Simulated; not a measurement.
Problem. AlRu (CsCl type, Pm-3m) is relaxed with PBE in a plane-wave PAW code. What lattice parameters of the conventional cell result?

Solution. a = 3.004 Å.

The cell was relaxed with PBE under the symmetry of its start; phonons on a q-mesh show no instability. No spin polarisation was allowed.

Potentials: the later of the program's two PAW sets.
